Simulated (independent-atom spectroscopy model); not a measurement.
Calculated: refractive index n = 1 − δ + i β from Henke atomic scattering factors, independent atoms; the tables cover 30 eV to 30 keV.

The intended calculation: GdPaO₄, density 9.52 g/cm³, photon energy 12398.4 eV.

Question: This was typed. What does the program do?

```yaml
formula: GdPaO4
density: -9.52   # g/cm3
photon_energy: 12398.4   # eV
```

Answer: It refuses the input: density must be positive. The density has a minus sign. The sound input gives δ = 1.034e-05 and β = 8.181e-07.
